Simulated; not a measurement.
## RaSi2 (ThSi2-type structure)

Computed with an electronic-structure code (plane waves, PAW, 600 eV cutoff): r²SCAN, scalar-relativistic, no spin polarisation, 8×8×8 k-mesh, Gaussian smearing of 0.05 eV; PAW files: the program's generated set soft_2.

```cif
data_structure
_symmetry_space_group_name_H-M 'I4_1/amd:1'
_symmetry_Int_Tables_number 141
_cell_length_a 4.8371
_cell_length_b 4.8371
_cell_length_c 14.3824
_cell_angle_alpha 90.000
_cell_angle_beta 90.000
_cell_angle_gamma 90.000
_cell_volume 336.51
loop_
_atom_site_label
_atom_site_type_symbol
_atom_site_symmetry_multiplicity
_atom_site_Wyckoff_symbol
_atom_site_fract_x
_atom_site_fract_y
_atom_site_fract_z
_atom_site_occupancy
Ra1 Ra 4 a 0.00000 0.00000 0.00000 1
Si1 Si 8 e 0.00000 0.00000 0.41900 1
```

The structure was built from a prototype; whether the compound forms in it isn't claimed.

The cell above was scaled in volume, and shape and atoms were relaxed at each volume within its symmetry. Energies are counted from the cell above.

| V (Å³/atom) | ΔE (meV/atom) | P from the stress (GPa) |
| --- | --- | --- |
| 26.921 | 6.26 | 1.88 |
| 27.481 | 1.47 | 0.88 |
| 28.042 | 0.00 | -0.01 |
| 28.603 | 1.46 | -0.80 |
| 29.164 | 5.53 | -1.51 |
| 30.005 | 15.94 | -2.43 |

Q: Do the energies and the pressures agree? Compare −ΔE/ΔV between neighbouring points (1 meV/Å³ = 0.1602 GPa) with the mean of their pressures.

A: 
```csv
interval (Å³/atom),−ΔE/ΔV (GPa),mean P (GPa)
26.92 to 27.48,1.4,1.4
27.48 to 28.04,0.4,0.4
28.04 to 28.60,-0.4,-0.4
28.60 to 29.16,-1.2,-1.2
29.16 to 30.01,-2.0,-2.0
```
They differ by 0.02 GPa at most.

Q: What do the two routes give for V0, B0 and B0′?

A: A third-order Birch–Murnaghan fit of the energies: V0 = 28.03 Å³/atom, B0 = 42 GPa, B0′ = 4.8. A polynomial of P in ln V, with B = −dP/d ln V at P = 0: V0 = 28.04 Å³/atom, B0 = 42 GPa, B0′ = 4.8.

B0·V0 = 42.0 GPa × 28.03 Å³ = 7.35 eV/atom sets the scale: near the minimum ΔE ≈ ½ B0 V0 x², with x = V/V0 − 1, and a pressure of 0.4 GPa squeezes the volume by about 1 %. At the ends of the curve: x = −4.0 % predicts 5.8 meV/atom and the run gives 6.3; x = +7.0 % predicts 18.2 meV/atom and the run gives 15.9. The curve is steeper than the parabola on the compressed side and flatter on the expanded side: the bulk modulus rises with pressure.

No spin–orbit coupling, a notable omission for heavy elements. The run is a metal.

Wall-clock times with 6 atoms in the input, where recorded: r2SCAN single point, 60 s; r2SCAN fixed-volume relaxation (5 runs), 61 to 68 s each. They ran on 8 threads (processor not recorded). This isn't a like-for-like benchmark. The program was a development build.
